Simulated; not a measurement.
The relaxed structure here is a generated cell of MoS2: the first start was made by placing the elements on the sites of a structure type, and the end was not matched to a known phase here, so it may be hypothetical. Known forms of MoS2 include space group No. 160, 194.

The end point of a relaxation of MoS$_{2}$. Space group Pnma (No. 62). The numbers are results of PBEsol (plane waves to 420 eV, PAW, scalar-relativistic), not measurements.

```cif
data_Mo4S8
_chemical_formula_sum 'Mo4 S8'
_space_group_name_H-M_alt 'P 1'
_space_group_IT_number 1
_cell_length_a 6.65215
_cell_length_b 3.24304
_cell_length_c 8.55811
_cell_angle_alpha 90.000
_cell_angle_beta 90.000
_cell_angle_gamma 90.000
loop_
_space_group_symop_operation_xyz
  'x, y, z'
loop_
_atom_site_label
_atom_site_type_symbol
_atom_site_fract_x
_atom_site_fract_y
_atom_site_fract_z
_atom_site_occupancy
Mo1 Mo 0.24945 0.25000 0.08200 1
Mo2 Mo 0.74945 0.25000 0.41800 1
Mo3 Mo 0.75055 0.75000 0.91800 1
Mo4 Mo 0.25055 0.75000 0.58200 1
S1 S 0.12740 0.25000 0.39017 1
S2 S 0.62740 0.25000 0.10983 1
S3 S 0.87260 0.75000 0.60983 1
S4 S 0.37260 0.75000 0.89017 1
S5 S 0.00684 0.25000 0.86634 1
S6 S 0.50684 0.25000 0.63366 1
S7 S 0.99316 0.75000 0.13366 1
S8 S 0.49316 0.75000 0.36634 1
```

```yaml
volume_per_atom: 15.39 Å³
band_gap: zero (metallic)
Density of states at the Fermi level: about 0.37 states/eV/atom (0.05 eV Fermi–Dirac broadening, 6×12×5 k-mesh)
shortest_distances: Mo–S 2.39 Å; S–S 2.81 Å; Mo–Mo 3.24 Å
k-mesh: 6×12×5
```

Band energies at high-symmetry points (eV from the Fermi level; labels of this space group; no spin-orbit coupling), from −5 eV up to 1.8 eV:

| point | energies |
|---|---|
| Γ | -4.84 -4.74 -4.60 -4.29 -4.12 -3.94 -3.48 -3.47 -3.17 -3.04 -2.98 -2.43 -2.02 -1.94 -1.93 -1.25 -1.23 -1.20 -0.83 -0.32 -0.26 0.07 0.34 0.70 0.72 0.96 1.20 1.35 1.61 |
| X | -4.86 -4.86 -4.53 -4.53 -4.36 -4.36 -4.25 -4.25 -3.14 -3.14 -2.74 -2.74 -2.64 -2.64 -1.51 -1.51 -1.28 -1.28 -1.21 -1.21 -0.41 -0.41 -0.19 -0.19 0.73 0.73 1.33 1.33 1.74 1.74 |
| S | -4.29 -4.29 -4.29 -4.29 -2.68 -2.68 -2.68 -2.68 -2.49 -2.49 -2.49 -2.49 -0.42 -0.42 -0.42 -0.42 0.67 0.67 0.67 0.67 1.30 1.30 1.30 1.30 |
| Y | -4.95 -4.95 -4.75 -4.75 -4.37 -4.37 -4.32 -4.32 -4.25 -4.25 -3.39 -3.39 -2.82 -2.82 -2.26 -2.26 -0.99 -0.99 0.27 0.27 0.76 0.76 1.12 1.12 1.51 1.51 |
| Z | -4.52 -4.52 -4.24 -4.24 -3.92 -3.92 -3.24 -3.24 -3.21 -3.21 -2.19 -2.19 -1.62 -1.62 -1.61 -1.61 -1.32 -1.32 0.00 0.00 0.31 0.31 0.35 0.35 1.24 1.24 1.26 1.26 1.57 1.57 |
| U | -4.40 -4.40 -4.38 -4.38 -3.58 -3.58 -3.26 -3.26 -2.79 -2.79 -2.20 -2.20 -1.87 -1.87 -1.29 -1.29 -1.22 -1.22 -1.01 -1.01 -0.20 -0.20 1.33 1.33 1.45 1.45 1.52 1.52 |
| R | -3.78 -3.78 -3.78 -3.78 -3.20 -3.20 -3.20 -3.20 -2.33 -2.33 -2.33 -2.33 -0.37 -0.37 -0.37 -0.37 0.87 0.87 0.87 0.87 1.32 1.32 1.32 1.32 |
| T | -4.97 -4.97 -4.72 -4.72 -4.14 -4.14 -3.80 -3.80 -3.38 -3.38 -2.55 -2.55 -2.50 -2.50 -0.92 -0.92 0.49 0.49 0.97 0.97 1.31 1.31 1.61 1.61 1.79 1.79 |

No spin polarisation in the result.

The run could not lose the symmetry of its start; a randomly shaken copy of 12 atoms returns to this structure.
